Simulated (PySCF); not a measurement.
HNP+ (SMILES [NH+]#P): values from several kinds of calculation

**Molecular properties.** Highest occupied level: -19.00 eV (M06-2X/def2-TZVPD, PySCF) [1]. Highest occupied level: -16.42 eV (PBE/def2-TZVPD, PySCF) [1]. Highest occupied level: -17.73 eV (PBE0/def2-TZVPD, PySCF) [1]. Mean static polarisability: 21.3 bohr³ (M06-2X/def2-TZVPD, PySCF) [1]. Mean static polarisability: 21.6 bohr³ (PBE/def2-TZVPD, PySCF) [1]. Mean static polarisability: 21.4 bohr³ (PBE0/def2-TZVPD, PySCF) [1]. Orbital gap: 10.41 eV (M06-2X/def2-TZVPD, PySCF) [1]. Orbital gap: 5.75 eV (PBE/def2-TZVPD, PySCF) [1]. Orbital gap: 8.06 eV (PBE0/def2-TZVPD, PySCF) [1].

[1] gas phase, geometry ωB97X-D3(BJ)/def2-TZVPD.

Levels differ between rows, so values are not all on one footing.
